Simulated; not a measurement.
# AcSb (WC-type structure)

Level of theory: DFT, PBE, scalar-relativistic, no spin polarisation; plane waves to 600 eV with PAW datasets, Γ-centred 8×8×8 mesh, 0.05 eV Gaussian smearing. The datasets are the program's generated set soft_2.

```yaml
crystal:
  lattice:
    - [4.63864, 0.00000, 0.00000]
    - [-2.31932, 4.01718, 0.00000]
    - [0.00000, 0.00000, 4.25972]
  atoms:
    - { symbol: Ac, position: [0.00000, 0.00000, 0.00000] }
    - { symbol: Sb, position: [0.66667, 0.33333, 0.50000] }
```

The structure was built from a prototype; whether the compound forms in it isn't claimed.

The cell has space group P-6m2 (read at 0.01 Å). In it the stress is 0.02, 0.02, -0.09, 0.00, 0.00, 0.00 GPa, so the shape isn't fully relaxed, and the largest force component 0.000 eV/Å. Each change below starts from this cell, without further relaxation. Stress is in GPa, positive in compression, in the order xx, yy, zz, yz, xz, xy; energies are counted from the cell above and are free energies with the smearing's entropy, which match forces and stress in a metal.

Problem. What happens when atom 2 (Sb) is moved by 0.20 Å along z?

Solution. The energy changes by 43.4 meV per cell, and the force on it along the shift is -0.499 eV/Å (−F/u = 2.50 eV/Å²). Stress: 0.62, 0.62, 0.24, 0.00, 0.00, 0.00.
```
atom  Fx (eV/Å)     Fy      Fz
 Ac1      0.000  0.000   0.499
 Sb2      0.000  0.000  -0.499
```
In a harmonic crystal the energy would rise by −½F·u = ½ × 2.50 × 0.20² eV = 49.9 meV, close to the run's value; the rest is anharmonic or numerical.

Problem. What happens when atom 1 (Ac) is moved by 0.05 Å along z?

Solution. The energy changes by 1.8 meV per cell, and the force on it along the shift is -0.079 eV/Å (−F/u = 1.58 eV/Å²). Stress: 0.05, 0.05, -0.04, 0.00, 0.00, 0.00.
```tsv
atom	Fx (eV/Å)	Fy	Fz
Ac1	0.000	0.000	-0.079
Sb2	0.000	0.000	0.079
```
In a harmonic crystal the energy would rise by −½F·u = ½ × 1.58 × 0.05² eV = 2.0 meV, close to the run's value; the rest is anharmonic or numerical.

Problem. What stress follows from an engineering strain of 3 % in yy, atoms carried along?

Solution. -0.79, -1.96, -0.73, 0.00, 0.00, 0.00 GPa; the energy changes by 14.8 meV per cell.
| atom | Fx (eV/Å) | Fy | Fz |
| --- | --- | --- | --- |
| Ac1 | 0.000 | -0.069 | 0.000 |
| Sb2 | 0.000 | 0.069 | 0.000 |
The change of the stress over the strain gives a clamped-atom stiffness of about 66 GPa for this component, a secant value that lies under the elastic constant in tension and over it in compression, by several per cent for each per cent of strain.
In a harmonic crystal the energy would rise by V(½Cε² − σ₀ε), with σ₀ the stress of the unstrained cell, = 14.5 meV, which matches.

Problem. A single strain component, atoms carried along, gave the stress 0.04, 0.04, -0.08, 0.00, -0.28, 0.00. Which component, and about how large?

Solution. An engineering strain of 2 % in xz; the energy changes by 1.4 meV per cell.

Problem. All atoms and the cell are disturbed at random:
```xyz
2
Lattice="4.6646 0.0207 -0.0045 -2.3143 3.9962 -0.0085 -0.0042 -0.0114 4.2242" Properties=species:S:1:pos:R:3 pbc="T T T"
Ac   -0.0549   -0.0638   -0.0296
Sb    2.3911    1.4040    2.1358
```
Give the energy change, the stress and the forces.

Solution. 51.7 meV per cell; stress -0.70, 1.37, 1.45, 0.29, 0.08, -0.91 GPa.
| atom | Fx (eV/Å) | Fy | Fz |
| --- | --- | --- | --- |
| Ac1 | 0.275 | 0.433 | 0.129 |
| Sb2 | -0.275 | -0.433 | -0.129 |

Problem. All atoms and the cell are disturbed at random:
```
CELL_PARAMETERS angstrom
4.62857 -0.01375 -0.01291
-2.32619 4.01490 0.02854
-0.01185 0.02342 4.21669
ATOMIC_POSITIONS crystal
Ac 0.99833 0.00098 0.00249
Sb 0.66833 0.33235 0.49751
```
Give the energy change, the stress and the forces.

Solution. 4.7 meV per cell; stress 0.56, 0.48, 1.21, -0.16, 0.09, 0.00 GPa.
```tsv
atom	Fx (eV/Å)	Fy	Fz
Ac1	0.040	-0.020	-0.032
Sb2	-0.040	0.020	0.032
```

These numbers lack spin–orbit coupling.

Run times: 7 timed runs behind this (PBE single point; inputs of 2 atoms) took 13 to 52 s of wall time each (median 29 s), on 2 threads of Arm Neoverse V1. Launch command: `dft run input.yaml --threads 2 --pin off --max-ram 3072MiB --backend cpu --events-out ev --progress --plain --runs-dir out`. The hosts were shared with other jobs. The program was a development build.
